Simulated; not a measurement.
## Pressure against volume in Li2ZrN2

It was relaxed at this level from a Materials Project cell.

Computed with DFT PBE, scalar-relativistic, plane waves, PAW. The final run on the 5-atom cell used 420 eV, a Γ-centred 12×12×6 mesh, 0.02 eV smearing and no spin polarisation.

```cif
data_structure
_symmetry_space_group_name_H-M 'P 1'
_symmetry_Int_Tables_number 1
_cell_length_a 3.2863
_cell_length_b 3.2863
_cell_length_c 5.4675
_cell_angle_alpha 90.000
_cell_angle_beta 90.000
_cell_angle_gamma 120.000
_cell_volume 51.14
loop_
_atom_site_label
_atom_site_type_symbol
_atom_site_fract_x
_atom_site_fract_y
_atom_site_fract_z
_atom_site_occupancy
Li1 Li 0.66667 0.33333 0.38222 1
Li2 Li 0.33333 0.66667 0.61778 1
Zr1 Zr 0.00000 0.00000 0.00000 1
N1 N 0.66667 0.33333 0.77734 1
N2 N 0.33333 0.66667 0.22266 1
```

The cell was set to several volumes, with shape and atoms relaxed at each where symmetry leaves them free. Pressure is positive in compression, and energies count from the lowest row.

| row | V (Å³/atom) | P (GPa) | ΔE (meV/atom) | gap on mesh (eV) |
| --- | --- | --- | --- | --- |
| 1 | 9.000 | 22.58 | 76.5 | 1.72 |
| 2 | 9.307 | 15.40 | 40.3 | 1.72 |
| 3 | 9.614 | ? | ? | ? |
| 4 | 9.921 | 4.20 | 3.9 | 1.72 |
| 5 | 10.228 | 0.00 | 0.0 | 1.71 |
| 6 | 10.534 | -3.40 | 3.4 | 1.71 |
| 7 | 10.841 | -5.93 | 12.4 | 1.70 |
| 8 | 11.250 | -7.56 | 30.1 | 1.69 |

Question: Find B = −V·ΔP/ΔV from rows 4 and 6 and from rows 1 and 2, and from the two its slope B′ and its value B0 at zero pressure.

Answer: Rows 4 and 6 give −(9.921 + 10.534)/2 × (-3.40 − (4.20))/(10.534 − 9.921) = 126.8 GPa at a mean pressure of 0.40 GPa. Rows 1 and 2 give −(9.000 + 9.307)/2 × (15.40 − (22.58))/(9.307 − 9.000) = 214.1 GPa at a mean pressure of 18.99 GPa. So B′ = (214.1 − 126.8)/(18.99 − (0.40)) = 4.70 and B0 = 126.8 − 4.70 × (0.40) = 124.9 GPa. A third-order Birch–Murnaghan fit to all the energies gives B0 = 120.2 GPa and B′ = 6.4.

Question: Estimate the pressure and energy of row 3.

Answer: From row 5, V0 = 10.228 × (1 + (0.00)/124.9) = 10.228 Å³/atom. Murnaghan's form P = (B0/B′)·[(V0/V)^B′ − 1] gives (124.9/4.70) × [(10.228/9.614)^4.70 − 1] = 8.97 GPa; the computed pressure is 9.34 GPa, so the estimate is off by -0.37 GPa. The work of compression from row 4, with the mean of the two pressures, gives ΔE = 3.9 + (8.97 + 4.20)/2 × (9.921 − 9.614)/160.2 × 1000 = 16.5 meV/atom (1 eV/Å³ = 160.2 GPa); the computed value is 16.8 meV/atom.

Question: Fit the gap against pressure through the other rows and estimate it at the computed pressure of row 3.

Answer: Over the 7 rows the mean pressure is 3.6129 GPa and the mean gap is 1.710 eV. The sums of products of deviations are S_xx = 777.2 and S_xy = 0.6323, so the slope is 0.6323/777.2 = 0.0008136 (r = 0.80, rms misfit 0.01 eV). At 9.34 GPa the line gives 1.710 + (0.0008136) × (9.34 − 3.6129) = 1.71 eV. The computed value is 1.72 eV, so the line is off by -0.01 eV, about as much as the largest miss among the fitted rows (0.01 eV). 

Kohn–Sham gaps at this level usually fall short of measured ones. All volumes keep the k mesh of the relaxed cell. A later test with randomly moved atoms came back to the same energy, though modes that don't fit the test's cell weren't probed.

Wall-clock times with 5 atoms in the input, where recorded: PBE fixed-volume relaxation (7 runs), 49 s to 1.7 min each; PBE cell relaxation, 2 min. They ran on one thread of Intel Xeon at 2.5 GHz (Skylake/Cascade Lake). Launch command: `dft run input.yaml --threads 1 --pin off --max-ram 2560MiB --backend cpu --events-out ev --progress --plain --runs-dir out`. This isn't a like-for-like benchmark. The hosts were shared with other jobs. The program was a development build.
